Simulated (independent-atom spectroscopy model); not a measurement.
BaHCl: microprobe k-ratios

Material: BaHCl, density 4.125 g/cm³ (from a cell in the Crystallography Open Database). k-ratios are calculated against notional pure-element standards by Monte Carlo with 8000 tracks; absorption is included, secondary fluorescence is not, and H to Be give no line.

Beam 20 keV at normal incidence, take-off angle 40°.

```csv
line,mass share (%),k-ratio,k / mass fraction,escaping fraction,mean depth (nm)
Ba Lα,79.0,0.725,0.92,0.87,620
Cl Kα,20.4,0.176,0.86,0.68,680
```

Run: 1.1 s of CPU time on 1 thread of Intel(R) Xeon(R) Processor @ 2.60GHz (shared host), peak memory 0.87 GiB. The time includes the standards where they had not yet been cached.
